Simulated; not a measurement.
MOF-5 (IRMOF-1, C24H12O13Zn4: Zn4O nodes joined by benzene-1,4-dicarboxylate) in space group Fm-3m (No. 225; Pearson symbol cF424) at seven volumes, the unnamed program at the PBE+D3(BJ) level (PAW), atoms relaxed at each in a fixed cubic cell. One row is withheld.

| V (Å³/atom) | P (GPa) | gap on the k-mesh (eV) |
|---|---|---|
| 37.869 | 1.80 | 3.39 |
| 39.118 | 1.11 | 3.46 |
| 40.366 | 0.52 | 3.53 |
| 41.615 | 0.00 | 3.60 |
| 42.863 | ? | ? |
| 44.111 | -0.83 | 3.60 |
| 45.360 | -1.16 | 3.58 |

Q: Fit the shown pressures and predict the withheld one.

A: P = (3/2)B₀(x^(7/2) − x^(5/2))[1 + (3/4)(B′ − 4)(x − 1)] with x = (V₀/V)^(2/3). Least squares on the six rows gives V₀ = 41.620 Å³/atom, B₀ = 15.9 GPa, B′ = 3.82. At V = 42.863, x = 0.9806 and P = -0.44 GPa. The run itself gave -0.44 GPa.

Q: Do the same for the gap.

A: A parabola in y = ln(V/V₀) gives E_g = 3.58 + (1.0)y + (-12)y² eV; at y = 0.0294 that is 3.60 eV. The run gave 3.62 eV.

The cell is a built model of the known framework, with empty pores. The PBE+D3(BJ) relaxation kept the symmetry of its start; whether a distortion lowers the energy is not shown.

Potentials: the later of the program's two PAW sets.
